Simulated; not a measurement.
In the unnamed program at the PBEsol level (PAW), CeTaN3 in the cubic perovskite structure (Pm-3m) relaxes to a = 4.016 Å. Ce has 12 nearest neighbours from 2.84 Å (cuboctahedral); Ta has 6 nearest neighbours from 2.01 Å (octahedral). Its formation energy from the elements is -1.14 eV/atom, with no fitted shifts.

Electronic character: metallic (no gap). Gap from PBEsol with spin–orbit coupling: none (metallic). The magnetic state found is non-magnetic (starting moments vanished).

The bulk modulus is 230 GPa. The relaxed-ion elastic constants in GPa are C11 = 480, C12 = 105, C44 = 81.2. The elastic constants imply a Debye temperature near 495 K. The highest mode at Γ lies at 90.3 meV.

The start of the workflow was typed in or built on a structure type; neither database checked (COD, Materials Project) lists it. Its standing as an ambient phase is unchecked. Symmetry was held in the PBEsol relaxation. At this level the phase is dynamically unstable (imaginary phonons). The workflow began spin-polarised and lost its moments. The 4f shell is in the valence. No Hubbard U is applied. As this level gives no gap, shear constants depend on the k-mesh and smearing (Fermi–Dirac, 0.1 eV here). On the denser mesh and wider smearing of the elastic run this cell carries a stress of 0.3 GPa. The references are the lowest solids computed at this level, not always the standard phases (solids in place of the gases). Spin–orbit coupling is left out wherever it is not named.

Potentials: the earlier of the program's two PAW sets. The files were generated under PBE; for other functionals the program regenerates the frozen cores, and for LDA and PBEsol the local potential too.
